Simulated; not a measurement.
# A Si vacancy in zincblende SiC, 63 atoms, charge −1

A calculation with the program (PAW, plane waves); the settings stand in the input.

Input:

```yaml
crystal:
  lattice:
    - [8.713706, 0.000000, 0.000000]
    - [0.000000, 8.713706, 0.000000]
    - [0.000000, 0.000000, 8.713706]
  atoms:
    - { symbol: Si, position: [0.999764, 0.999961, 0.000005] }
    - { symbol: Si, position: [0.999557, 0.999766, 0.500364] }
    - { symbol: Si, position: [0.999561, 0.500321, 0.999802] }
    - { symbol: Si, position: [0.999961, 0.499950, 0.499974] }
    - { symbol: Si, position: [0.500123, 0.999764, 0.999808] }
    - { symbol: Si, position: [0.499738, 0.000165, 0.499980] }
    - { symbol: Si, position: [0.499741, 0.499947, 0.000204] }
    - { symbol: Si, position: [0.250045, 0.250250, 0.999710] }
    - { symbol: Si, position: [0.250949, 0.251155, 0.500169] }
    - { symbol: Si, position: [0.249594, 0.749718, 0.000539] }
    - { symbol: Si, position: [0.251275, 0.748510, 0.500598] }
    - { symbol: Si, position: [0.749514, 0.249796, 0.000529] }
    - { symbol: Si, position: [0.748309, 0.251474, 0.500591] }
    - { symbol: Si, position: [0.749507, 0.749711, 0.999302] }
    - { symbol: Si, position: [0.748991, 0.749203, 0.498677] }
    - { symbol: Si, position: [0.250043, 0.999680, 0.250292] }
    - { symbol: Si, position: [0.249594, 0.000489, 0.749761] }
    - { symbol: Si, position: [0.250944, 0.500129, 0.251191] }
    - { symbol: Si, position: [0.251265, 0.500563, 0.748548] }
    - { symbol: Si, position: [0.749510, 0.000491, 0.249831] }
    - { symbol: Si, position: [0.749511, 0.999267, 0.749749] }
    - { symbol: Si, position: [0.748307, 0.500560, 0.251516] }
    - { symbol: Si, position: [0.748995, 0.498635, 0.749240] }
    - { symbol: Si, position: [0.999469, 0.250248, 0.250285] }
    - { symbol: Si, position: [0.000294, 0.249796, 0.749750] }
    - { symbol: Si, position: [0.000295, 0.749717, 0.249838] }
    - { symbol: Si, position: [0.999059, 0.749714, 0.749751] }
    - { symbol: Si, position: [0.499927, 0.251152, 0.251187] }
    - { symbol: Si, position: [0.500353, 0.251471, 0.748541] }
    - { symbol: Si, position: [0.500353, 0.748515, 0.251515] }
    - { symbol: Si, position: [0.498437, 0.749194, 0.749240] }
    - { symbol: C, position: [0.124993, 0.125195, 0.125235] }
    - { symbol: C, position: [0.124201, 0.124401, 0.624722] }
    - { symbol: C, position: [0.124198, 0.624685, 0.124441] }
    - { symbol: C, position: [0.124634, 0.625561, 0.625599] }
    - { symbol: C, position: [0.624479, 0.124404, 0.124442] }
    - { symbol: C, position: [0.625357, 0.124843, 0.625592] }
    - { symbol: C, position: [0.625356, 0.625565, 0.124885] }
    - { symbol: C, position: [0.636034, 0.636231, 0.636279], spin: 0.25 }
    - { symbol: C, position: [0.374823, 0.375031, 0.124972] }
    - { symbol: C, position: [0.365640, 0.365849, 0.634870], spin: 0.25 }
    - { symbol: C, position: [0.375138, 0.875742, 0.124559] }
    - { symbol: C, position: [0.374559, 0.875767, 0.625491] }
    - { symbol: C, position: [0.875531, 0.375347, 0.124551] }
    - { symbol: C, position: [0.875564, 0.374764, 0.625484] }
    - { symbol: C, position: [0.874885, 0.875083, 0.124938] }
    - { symbol: C, position: [0.875059, 0.875265, 0.624826] }
    - { symbol: C, position: [0.374824, 0.124943, 0.375067] }
    - { symbol: C, position: [0.375141, 0.124512, 0.875776] }
    - { symbol: C, position: [0.365642, 0.634834, 0.365883], spin: 0.25 }
    - { symbol: C, position: [0.374556, 0.625450, 0.875815] }
    - { symbol: C, position: [0.875525, 0.124513, 0.375380] }
    - { symbol: C, position: [0.874892, 0.124900, 0.875127] }
    - { symbol: C, position: [0.875568, 0.625452, 0.374801] }
    - { symbol: C, position: [0.875055, 0.624785, 0.875302] }
    - { symbol: C, position: [0.124728, 0.375027, 0.375062] }
    - { symbol: C, position: [0.124313, 0.375348, 0.875771] }
    - { symbol: C, position: [0.124311, 0.875737, 0.375393] }
    - { symbol: C, position: [0.124694, 0.875087, 0.875129] }
    - { symbol: C, position: [0.634631, 0.365842, 0.365878], spin: 0.25 }
    - { symbol: C, position: [0.625241, 0.374758, 0.875811] }
    - { symbol: C, position: [0.625247, 0.875774, 0.374801] }
    - { symbol: C, position: [0.624583, 0.875264, 0.875298] }
  symmetry: { detect: false }
kpoints:
  mp_grid: { grid: [1, 1, 1], shift: [0.25, 0.25, 0.25] }
hamiltonian:
  xc: pbesol
total_charge: -1
magnetization:
  spin_polarized: true
scf:
  occupations: { method: fermi_dirac, width: 0.01 }
neb:
  images: 5
  f_tol: 0.06
  max_iterations: 90
  relax_end_points: true
  final_atoms:
    - { symbol: Si, position: [0.999764, 0.999961, 0.000005] }
    - { symbol: Si, position: [0.999557, 0.999766, 0.500364] }
    - { symbol: Si, position: [0.999561, 0.500321, 0.999802] }
    - { symbol: Si, position: [0.999961, 0.499950, 0.499974] }
    - { symbol: Si, position: [0.500123, 0.999764, 0.999808] }
    - { symbol: Si, position: [0.499738, 0.000165, 0.499980] }
    - { symbol: Si, position: [0.499741, 0.499947, 0.000204] }
    - { symbol: Si, position: [0.250045, 0.250250, 0.999710] }
    - { symbol: Si, position: [0.250949, 0.251155, 0.500169] }
    - { symbol: Si, position: [0.249594, 0.749718, 0.000539] }
    - { symbol: Si, position: [0.251275, 0.748510, 0.500598] }
    - { symbol: Si, position: [0.749514, 0.249796, 0.000529] }
    - { symbol: Si, position: [0.748309, 0.251474, 0.500591] }
    - { symbol: Si, position: [0.749507, 0.749711, 0.999302] }
    - { symbol: Si, position: [0.748991, 0.749203, 0.498677] }
    - { symbol: Si, position: [0.250043, 0.999680, 0.250292] }
    - { symbol: Si, position: [0.249594, 0.000489, 0.749761] }
    - { symbol: Si, position: [0.250944, 0.500129, 0.251191] }
    - { symbol: Si, position: [0.251265, 0.500563, 0.748548] }
    - { symbol: Si, position: [0.749510, 0.000491, 0.249831] }
    - { symbol: Si, position: [0.749511, 0.999267, 0.749749] }
    - { symbol: Si, position: [0.500000, 0.500000, 0.500000] }
    - { symbol: Si, position: [0.748995, 0.498635, 0.749240] }
    - { symbol: Si, position: [0.999469, 0.250248, 0.250285] }
    - { symbol: Si, position: [0.000294, 0.249796, 0.749750] }
    - { symbol: Si, position: [0.000295, 0.749717, 0.249838] }
    - { symbol: Si, position: [0.999059, 0.749714, 0.749751] }
    - { symbol: Si, position: [0.499927, 0.251152, 0.251187] }
    - { symbol: Si, position: [0.500353, 0.251471, 0.748541] }
    - { symbol: Si, position: [0.500353, 0.748515, 0.251515] }
    - { symbol: Si, position: [0.498437, 0.749194, 0.749240] }
    - { symbol: C, position: [0.124993, 0.125195, 0.125235] }
    - { symbol: C, position: [0.124201, 0.124401, 0.624722] }
    - { symbol: C, position: [0.124198, 0.624685, 0.124441] }
    - { symbol: C, position: [0.124634, 0.625561, 0.625599] }
    - { symbol: C, position: [0.624479, 0.124404, 0.124442] }
    - { symbol: C, position: [0.625357, 0.124843, 0.625592] }
    - { symbol: C, position: [0.625356, 0.625565, 0.124885] }
    - { symbol: C, position: [0.636034, 0.636231, 0.636279], spin: 0.25 }
    - { symbol: C, position: [0.374823, 0.375031, 0.124972] }
    - { symbol: C, position: [0.365640, 0.365849, 0.634870], spin: 0.25 }
    - { symbol: C, position: [0.375138, 0.875742, 0.124559] }
    - { symbol: C, position: [0.374559, 0.875767, 0.625491] }
    - { symbol: C, position: [0.875531, 0.375347, 0.124551] }
    - { symbol: C, position: [0.875564, 0.374764, 0.625484] }
    - { symbol: C, position: [0.874885, 0.875083, 0.124938] }
    - { symbol: C, position: [0.875059, 0.875265, 0.624826] }
    - { symbol: C, position: [0.374824, 0.124943, 0.375067] }
    - { symbol: C, position: [0.375141, 0.124512, 0.875776] }
    - { symbol: C, position: [0.365642, 0.634834, 0.365883], spin: 0.25 }
    - { symbol: C, position: [0.374556, 0.625450, 0.875815] }
    - { symbol: C, position: [0.875525, 0.124513, 0.375380] }
    - { symbol: C, position: [0.874892, 0.124900, 0.875127] }
    - { symbol: C, position: [0.875568, 0.625452, 0.374801] }
    - { symbol: C, position: [0.875055, 0.624785, 0.875302] }
    - { symbol: C, position: [0.124728, 0.375027, 0.375062] }
    - { symbol: C, position: [0.124313, 0.375348, 0.875771] }
    - { symbol: C, position: [0.124311, 0.875737, 0.375393] }
    - { symbol: C, position: [0.124694, 0.875087, 0.875129] }
    - { symbol: C, position: [0.634631, 0.365842, 0.365878], spin: 0.25 }
    - { symbol: C, position: [0.625241, 0.374758, 0.875811] }
    - { symbol: C, position: [0.625247, 0.875774, 0.374801] }
    - { symbol: C, position: [0.624583, 0.875264, 0.875298] }
```

Launch command:

```sh
dft run in.yaml --threads 4 --pin off --max-ram 42750MiB --runs-dir r --events-out ev --progress --plain --backend cuda --devices 0, --max-vram 37GiB
```

The end of the output:

```
End of that report.
Error: NEB band did not converge after 90 iterations: max|band force component| = 1.91e-1 eV/Å (threshold 6.0e-2), behind lower electronic states of image 3 (the first end point is image 0). It reached a lower state 5 times as the forces met the criterion: two electronic states can change order there, and then no number of iterations converges the path. Optimise the path on each state on its own u
a run's events are kept only if it was started with --events-out <file>, and are in that file
```

No converged result was reached.

Cost: the PBEsol path search behind this (63 atoms in its input) lasted 6.8 min of wall time on one NVIDIA H100 GPU, with 4 threads of AMD EPYC 7R13. The host was shared, so the time is rough. The program was a development build.
